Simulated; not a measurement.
A starting guess for Lu:

```xyz
2
Lattice="3.5100 0.0000 0.0000 -1.7550 3.0397 0.0000 0.0000 0.0000 5.5633" Properties=species:S:1:pos:R:3 pbc="T T T"
Lu     0.0000     2.0265     4.1725
Lu     1.7550     1.0132     1.3908
```

What pressure does DFT-PBE+D3(BJ) with PAW potentials find here?

-2.9 GPa.

Cell and atoms are relaxed under the start's symmetry. What changes?

The volume shrinks by 6.3 % and the energy changes by -19 meV/atom; space group P6_3/mmc. Structure at the end of this first relaxation, on a coarse k-mesh:
```xyz
2
Lattice="3.4537 0.0000 0.0000 -1.7268 2.9910 0.0000 0.0000 0.0000 5.3839" Properties=species:S:1:pos:R:3 pbc="T T T"
Lu     0.0000     1.9940     4.0380
Lu     1.7268     0.9970     1.3460
```

The PBE+D3(BJ) relaxation kept the symmetry of its start. The pairwise dispersion correction was not fitted to metals. Scalar-relativistic: spin–orbit coupling is off unless named, which matters more the heavier the elements.

Potentials: the earlier of the program's two PAW sets.
